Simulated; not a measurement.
C in space group Ibam (No. 72; C on 8j, C on 4a), plane-wave PAW PBEsol. The conduction-band minimum lies on the Γ–X line, 88 % of the way from Γ, with 2 equivalent valleys. Second derivatives d²E/dk² of the lowest band at one valley (eV·Å²), along Cartesian directions:

```tsv
direction	d²E/dk²
[100]	14.35
[010]	5.191
[001]	1.884
[110]	9.762
[101]	8.113
[011]	3.482
```

Task: Find the principal effective masses, the density-of-states mass and the conductivity mass.

Result: Off-diagonal terms follow from H_xy = H[110] − (H_xx + H_yy)/2, and m*/mₑ = 7.620 eV·Å² over each eigenvalue: 0.53, 1.5, 4.0. One valley's DOS mass (m₁m₂m₃)^(1/3) = 1.5, conductivity mass 3/(Σ 1/mᵢ) = 1.1 mₑ.

Task: What effective density of states Nc follows at 300 K for parabolic valleys?

Result: Nc = 2.509e19 × 2 × (1.5)^(3/2) ≈ 9.2e19 cm⁻³.

Task: With the computed static dielectric constant 7.75 (mean of the diagonal), estimate a hydrogenic donor's binding energy and radius.

Result: E = 13.606 eV × 1.1/7.75² ≈ 250 meV; a = 0.529 Å × ε/m* ≈ 3.7 Å. Semilocal masses tend to be too small where the gap is.

The start of the workflow was typed in or built on a structure type; neither database checked (COD, Materials Project) lists it. It is not the phase usual at ambient conditions (space group No. 194, 227). The cell was relaxed with PBEsol under the symmetry of its start; its stability against distortions is not shown here. The volume moved by 18 % from the start of the relaxation.

Potentials: the earlier of the program's two PAW sets. The files were generated under PBE; for other functionals the program regenerates the frozen cores, and for LDA and PBEsol the local potential too.
